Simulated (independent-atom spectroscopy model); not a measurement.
Model calculation of the refractive index n = 1 − δ + i β from Henke atomic scattering factors, independent atoms; the tables cover 30 eV to 30 keV.

The intended calculation: Ho₃Ga₄Cu₂, density 8.419 g/cm³, photon energy 9251.7 eV.

Q: This was typed. What does the program do?

```yaml
formula: Ho3Ga4Cu2
density: 8419   # g/cm3
photon_energy: 9251.7   # eV
```

A: It runs and returns δ = 1.569e-02, β = 2.089e-03. The density was typed in kg/m³, 1000 times too large, and δ and β scale with it. The sound input gives δ = 1.569e-05 and β = 2.089e-06.
